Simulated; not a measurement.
Si:
```
CELL_PARAMETERS angstrom
      1.91191    -5.34801     0.00000
      1.91191     5.34801     0.00000
      0.00000     0.00000    12.65181
ATOMIC_POSITIONS crystal
  Si 0.75702 0.24298 0.44510
  Si 0.24298 0.75702 0.55490
  Si 0.24298 0.75702 0.94510
  Si 0.75702 0.24298 0.05490
  Si 0.42873 0.57127 0.65720
  Si 0.57127 0.42873 0.34280
  Si 0.57127 0.42873 0.15720
  Si 0.42873 0.57127 0.84280
  Si 0.97118 0.02882 0.40936
  Si 0.02882 0.97118 0.59064
  Si 0.02882 0.97118 0.90936
  Si 0.97118 0.02882 0.09064
```

Relaxed with PBEsol. Independent-particle spectrum: no excitons, no local fields, no scissors shift; 0.1 eV broadening; ε₁ of the summed bands alone.

Problem. Tabulate the dielectric function from plane-wave PAW PBEsol.

Solution. 

| E (eV) | ε₁ xx | ε₂ xx | ε₁ yy | ε₂ yy | ε₁ zz | ε₂ zz |
|---|---|---|---|---|---|---|
| 0.0 | 13.72 | 0.00 | 15.73 | 0.00 | 12.97 | 0.00 |
| 0.3 | 13.84 | 0.00 | 15.88 | 0.00 | 13.06 | 0.00 |
| 0.6 | 14.17 | 0.11 | 16.36 | 0.00 | 13.37 | 0.01 |
| 0.9 | 14.61 | 0.29 | 17.34 | 0.06 | 13.91 | 0.03 |
| 1.2 | 15.55 | 0.14 | 19.45 | 0.72 | 14.97 | 0.20 |
| 1.5 | 16.97 | 0.66 | 19.49 | 2.28 | 15.94 | 0.96 |
| 1.8 | 18.34 | 1.99 | 22.04 | 1.93 | 17.09 | 1.49 |
| 2.1 | 19.83 | 1.97 | 28.97 | 4.47 | 19.38 | 2.12 |
| 2.4 | 24.61 | 3.91 | 29.41 | 17.56 | 22.97 | 5.60 |
| 2.7 | 28.48 | 9.30 | 24.01 | 22.25 | 24.05 | 9.74 |
| 3.0 | 33.60 | 17.79 | 18.83 | 29.06 | 27.05 | 17.50 |
| 3.3 | 21.41 | 44.79 | 8.88 | 30.37 | 19.98 | 28.71 |
| 3.6 | 6.34 | 36.77 | 4.81 | 29.18 | 7.51 | 30.24 |
| 3.9 | -8.49 | 32.52 | -1.84 | 28.65 | 0.97 | 26.75 |
| 4.2 | -10.97 | 21.32 | -7.93 | 25.07 | -4.49 | 23.13 |
| 4.5 | -9.88 | 15.51 | -12.50 | 19.51 | -6.04 | 19.18 |
| 4.8 | -9.43 | 13.07 | -12.96 | 13.18 | -7.73 | 15.13 |
| 5.1 | -8.98 | 10.35 | -10.92 | 9.17 | -7.64 | 13.23 |
| 5.4 | -8.51 | 8.74 | -9.70 | 7.33 | -8.39 | 10.95 |
| 5.7 | -7.88 | 6.74 | -8.73 | 5.51 | -8.78 | 8.06 |
| 6.0 | -7.25 | 5.51 | -7.69 | 4.16 | -7.64 | 6.00 |
| 6.3 | -6.52 | 4.43 | -6.44 | 3.20 | -6.74 | 4.73 |
| 6.6 | -5.92 | 3.40 | -5.56 | 2.72 | -6.06 | 4.04 |
| 6.9 | -5.11 | 2.94 | -4.80 | 2.38 | -5.51 | 3.26 |
| 7.2 | -4.60 | 2.51 | -4.36 | 2.10 | -4.83 | 2.60 |
| 7.5 | -4.23 | 2.11 | -3.88 | 1.76 | -4.33 | 2.14 |
| 7.8 | -3.77 | 1.76 | -3.48 | 1.63 | -3.80 | 1.90 |
| 8.1 | -3.41 | 1.44 | -3.16 | 1.35 | -3.51 | 1.54 |
| 8.4 | -2.97 | 1.27 | -2.80 | 1.23 | -3.00 | 1.31 |
| 8.7 | -2.68 | 1.11 | -2.56 | 1.12 | -2.70 | 1.16 |
| 9.0 | -2.40 | 1.00 | -2.33 | 0.99 | -2.40 | 1.06 |
| 9.3 | -2.20 | 0.88 | -2.13 | 0.89 | -2.15 | 0.96 |
| 9.6 | -1.96 | 0.74 | -1.95 | 0.76 | -1.93 | 0.89 |
| 9.9 | -1.74 | 0.68 | -1.74 | 0.66 | -1.82 | 0.82 |
| 10.2 | -1.57 | 0.64 | -1.57 | 0.62 | -1.61 | 0.70 |
| 10.5 | -1.43 | 0.57 | -1.42 | 0.54 | -1.45 | 0.67 |
| 10.8 | -1.27 | 0.52 | -1.29 | 0.48 | -1.34 | 0.60 |
| 11.1 | -1.15 | 0.48 | -1.15 | 0.45 | -1.20 | 0.54 |
| 11.4 | -1.02 | 0.44 | -1.02 | 0.40 | -1.09 | 0.50 |
| 11.7 | -0.93 | 0.40 | -0.92 | 0.38 | -0.98 | 0.44 |
| 12.0 | -0.82 | 0.35 | -0.82 | 0.35 | -0.87 | 0.41 |

Problem. From ε at 1.9 eV (xx: 18.49 + 2.16i), find n, k, the normal reflectivity and the absorption coefficient.

Solution. n = 4.31, k = 0.251, R = 39 %, α = 2kE/ħc = 48000 cm⁻¹.

With all bands, ε∞ without local fields is 13.7 (xx), 15.7 (yy), 13.0 (zz). DFPT, with local fields, gives 13.0 (xx), 14.9 (yy), 11.4 (zz).

Space group Cmcm. The workflow started from a Materials Project entry (that database holds measured and hypothetical structures alike); the Crystallography Open Database copy checked does not list it. It is not the phase usual at ambient conditions (space group No. 227). Symmetry was held in the PBEsol relaxation; whether a distortion lowers the energy is not shown.

Potentials: the earlier of the program's two PAW sets. The files were generated under PBE; for other functionals the program regenerates the frozen cores, and for LDA and PBEsol the local potential too.
